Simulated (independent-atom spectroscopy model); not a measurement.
## Electron backscattering and penetration of MgZn₄Ag₅

Material: MgZn₄Ag₅, density 8.2 g/cm³ (from a DFT-relaxed cell). Monte Carlo simulation with 6000 electron tracks, free-atom Dirac elastic cross sections and the Joy-Luo stopping power; no straggling, secondaries or channelling.

Input settings:

```yaml
task: "sem"
elements: ["Mg", "Zn", "Ag"]
counts: [1, 4, 5]
density: 8.2   # g/cm^3
beam_energy: [10, 30, 50]   # keV
tilt: 45   # deg
```

Beam tilt 45° from the normal.

| beam (keV) | backscatter coefficient | mean exit energy / beam energy | depth holding 99 % of tracks (nm) | median deposition depth (nm) | radius holding 90 % of exits (nm) |
| --- | --- | --- | --- | --- | --- |
| 10 | 0.46 | 0.75 | 350 | 94 | 200 |
| 30 | 0.48 | 0.77 | 2100 | 570 | 1200 |
| 50 | 0.48 | 0.77 | 4800 | 1400 | 2800 |

Run: 2.1 s of CPU time on 1 thread of Intel(R) Xeon(R) Processor @ 2.60GHz (shared host), peak memory 0.87 GiB.
